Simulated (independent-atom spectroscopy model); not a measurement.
**X-ray reflectivity of MoSe₂ / Bi₂Se₃ / Si**

Simulated: specular X-ray reflectivity by Parratt recursion with Névot-Croce roughness and Henke factors; no beam divergence or background; θ is the grazing angle of incidence, not 2θ. Photon energy 8047.8 eV; layers from the top.

| layer | density (g/cm³) | thickness (nm) | roughness of its top (nm) |
| --- | --- | --- | --- |
| MoSe₂ | 6.36 | 8.6 | 0.87 |
| Bi₂Se₃ | 6.32 | 14.6 | 0.63 |
| Si | 2.33 | substrate | 0.75 |

(θ (°), log₁₀ R): (0.090, -0.01), (0.130, -0.02), (0.170, -0.03), (0.210, -0.04), (0.250, -0.05), (0.290, -0.09), (0.330, -0.22), (0.370, -0.88), (0.410, -1.01), (0.450, -1.17), (0.490, -1.91), (0.530, -2.14), (0.570, -1.89), (0.610, -2.18), (0.650, -2.98), (0.690, -2.67), (0.730, -2.41), (0.770, -2.59), (0.810, -3.18), (0.850, -3.42), (0.890, -3.05), (0.930, -3.08), (0.970, -3.53), (1.010, -4.58), (1.050, -3.87), (1.090, -3.64), (1.130, -3.87), (1.170, -4.63), (1.210, -4.53), (1.250, -4.07), (1.290, -4.07), (1.330, -4.45), (1.370, -5.38), (1.410, -5.04), (1.450, -4.71), (1.490, -4.86), (1.530, -5.55), (1.570, -6.43), (1.610, -5.35), (1.650, -5.23)

The reflectivity stays below one half from 0.37° on. Away from its ends the grid shows 7 minima deeper than 0.02 in log₁₀ R, and log₁₀ R is -5.2 at 1.65°.
